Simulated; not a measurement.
MoS2:
```
CELL_PARAMETERS angstrom
      1.58805     0.91686     6.22387
     -1.58805     0.91686     6.22387
      0.00000    -1.83372     6.22387
ATOMIC_POSITIONS crystal
  Mo 0.00000 0.00000 0.00000
  S  0.74977 0.74977 0.74977
  S  0.58352 0.58352 0.58352
```

Relaxed with r²SCAN+D4. Special points in fractions of this cell's reciprocal vectors: Γ (0.000, 0.000, 0.000); T (0.500, 0.500, 0.500); H2 (0.819, 0.181, 0.500); H0 (0.500, -0.181, 0.181); L (0.500, 0.000, 0.000); S0 (0.341, -0.341, 0.000); S2 (0.659, 0.000, 0.341); F (0.500, 0.000, 0.500).

**Question.** List the band energies nearest the valence-band maximum at these points for plane-wave PAW r²SCAN+D4.

**Answer.** In eV from the valence-band maximum; about four levels below and three above (degenerate sets whole), none deeper than 8.9 eV; points with the same levels are listed once.

```json
[
 {"k": "Γ", "below": "-2.39 -2.39 -1.39 -1.13", "above": "2.18 2.18 2.55 2.55"},
 {"k": "T", "below": "-3.55 -3.55 -3.55 -2.37 -2.37 0.00", "above": "2.27 2.27 2.43 2.43"},
 {"k": "H2", "below": "-4.51 -3.87 -2.94 -0.77", "above": "1.07 2.49 3.14"},
 {"k": "L", "below": "-4.15 -2.46 -1.76 -1.47", "above": "1.69 2.12 3.67"},
 {"k": "S0", "below": "-4.51 -3.80 -2.99 -0.76", "above": "1.04 2.49 3.13"},
 {"k": "F", "below": "-4.08 -3.00 -1.93 -1.31", "above": "1.65 2.24 3.27"}
]
```

Space group R3m. Symmetry was held in the r²SCAN+D4 relaxation. No spin polarisation was allowed. Scalar-relativistic: spin–orbit coupling is off unless named, which matters more the heavier the elements.

Potentials: the later of the program's two PAW sets.
